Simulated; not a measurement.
Problem. MgTl (CsCl type, space group No. 221) is relaxed with PBE in a plane-wave PAW code. What lattice parameters of the conventional cell result?

Solution. a = 3.695 Å.

Space group Pm-3m (CsCl type). The workflow started from a Materials Project entry (that database holds measured and hypothetical structures alike); the Crystallography Open Database files this formula in space group No. 221, but the cells were not matched. Whether it is the stable phase at ambient conditions was not checked. Symmetry was held in the PBE relaxation; of distortions, only those at the zone centre were tested. Scalar-relativistic: spin–orbit coupling is off unless named, which matters more the heavier the elements.

Potentials: the later of the program's two PAW sets.
